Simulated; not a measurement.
Relaxed-ion elastic tensor of Ti2N (anti-rutile, space group No. 136) in GPa (Voigt order), plane-wave PAW PBEsol; density 5.05 g/cm³, 12.03 Å³ per atom.

```tsv
	1	2	3	4	5	6
1	323	206	115	0.0	0.0	0.0
2	206	323	115	0.0	0.0	0.0
3	115	115	456	0.0	0.0	0.0
4	0.0	0.0	0.0	149	0.0	0.0
5	0.0	0.0	0.0	0.0	149	0.0
6	0.0	0.0	0.0	0.0	0.0	164
```

### Question
Is the crystal mechanically stable?

### Answer
Yes: the smallest eigenvalue of C is 117 GPa.

### Question
Work out the Voigt, Reuss and Hill averages.

### Answer
K_V = 219, K_R = 219, K_H = 219; G_V = 137, G_R = 117, G_H = 127 GPa.

### Question
Give Young's modulus, Poisson's ratio, Pugh's ratio and the universal anisotropy index.

### Answer
E = 9KG/(3K + G) = 319 GPa; ν = 0.26; K/G = 1.73 (near the Pugh limit of 1.75, no verdict); A_U = 5G_V/G_R + K_V/K_R − 6 = 0.85.

### Question
Estimate the sound speeds and the Debye temperature.

### Answer
v_l = √((K + 4G/3)/ρ) = 8770 m/s, v_t = √(G/ρ) = 5010 m/s, mean 5570 m/s; Θ = (h/k)(3n/4πV)^(1/3) v_m = 723 K.

### Question
Solve the Christoffel equation for the three sound speeds along x, y, z.

### Answer
Eigenvalues of C_ijkl n_j n_l equal ρv². In km/s, slowest first: x 5.43, 5.69, 8.00; y 5.43, 5.69, 8.00; z 5.43, 5.43, 9.50.

### Question
How much does each axis shrink under pressure?

### Answer
Linear compressibilities β_i = Σ_j S_ij (j = 1 to 3): x 1.6, y 1.6, z 1.4 per TPa.

Space group P4_2/mnm (anti-rutile). The workflow started from a Materials Project entry (that database holds measured and hypothetical structures alike); the Crystallography Open Database files this formula in space group No. 136, but the cells were not matched. Its standing as an ambient phase is unchecked. The cell was relaxed with PBEsol under the symmetry of its start; of distortions, only those at the zone centre were tested. The run is not spin-polarised. As this level gives no gap, shear constants depend on the k-mesh and smearing (Fermi–Dirac, 0.1 eV here).

Potentials: the later of the program's two PAW sets.
